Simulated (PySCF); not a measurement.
ClHg+ (SMILES [Cl][Hg+]): properties at several levels of theory

```tsv
quantity	value	level	conditions
highest occupied level	-14.92 eV	B3LYP/def2-TZVPD, PySCF	[1]
highest occupied level	-17.87 eV	HF/def2-TZVPD, PySCF	[1]
highest occupied level	-13.85 eV	PBE/def2-TZVPD, PySCF	[1]
mean static polarisability	36.7 bohr³	B3LYP/def2-TZVPD, PySCF	[1]
mean static polarisability	35.2 bohr³	HF/def2-TZVPD, PySCF	[1]
mean static polarisability	36.6 bohr³	PBE/def2-TZVPD, PySCF	[1]
orbital gap	3.01 eV	B3LYP/def2-TZVPD, PySCF	[1]
orbital gap	9.87 eV	HF/def2-TZVPD, PySCF	[1]
orbital gap	1.32 eV	PBE/def2-TZVPD, PySCF	[1]
```

[1] gas phase, geometry B3LYP-D3(BJ)/def2-TZVPD.

Read each number with its level of theory.
